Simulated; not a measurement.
Relaxed-ion elastic tensor of InS in space group Pnnm (No. 58; In on 4g, S on 4g) in GPa (Voigt order), DFT-PBEsol with PAW potentials; density 5.28 g/cm³, 23.09 Å³ per atom.

```
25.5  33.5  20.9   0.0   0.0   0.0
33.5   117  21.2   0.0   0.0   0.0
20.9  21.2  79.4   0.0   0.0   0.0
 0.0   0.0   0.0  21.7   0.0   0.0
 0.0   0.0   0.0   0.0  20.1   0.0
 0.0   0.0   0.0   0.0   0.0  32.7
```

Is the crystal mechanically stable?

Yes: the smallest eigenvalue of C is 11.7 GPa.

Work out the Voigt, Reuss and Hill averages.

K_V = 41.4, K_R = 24.5, K_H = 32.9; G_V = 24.7, G_R = 16.0, G_H = 20.3 GPa.

Give Young's modulus, Poisson's ratio, Pugh's ratio and the universal anisotropy index.

E = 9KG/(3K + G) = 50.6 GPa; ν = 0.24; K/G = 1.62 (brittle by the Pugh limit of 1.75); A_U = 5G_V/G_R + K_V/K_R − 6 = 3.40.

Estimate the sound speeds and the Debye temperature.

v_l = √((K + 4G/3)/ρ) = 3370 m/s, v_t = √(G/ρ) = 1960 m/s, mean 2180 m/s; Θ = (h/k)(3n/4πV)^(1/3) v_m = 228 K.

How much does each axis shrink under pressure?

Linear compressibilities β_i = Σ_j S_ij (j = 1 to 3): x 42, y -4.0, z 2.5 per TPa.

The workflow started from a Materials Project entry (that database holds measured and hypothetical structures alike); the Crystallography Open Database files this formula in space group No. 58, but the cells were not matched. Its standing as an ambient phase is unchecked. The cell was relaxed with PBEsol under the symmetry of its start; its stability against distortions is not shown here.

Potentials: the later of the program's two PAW sets.
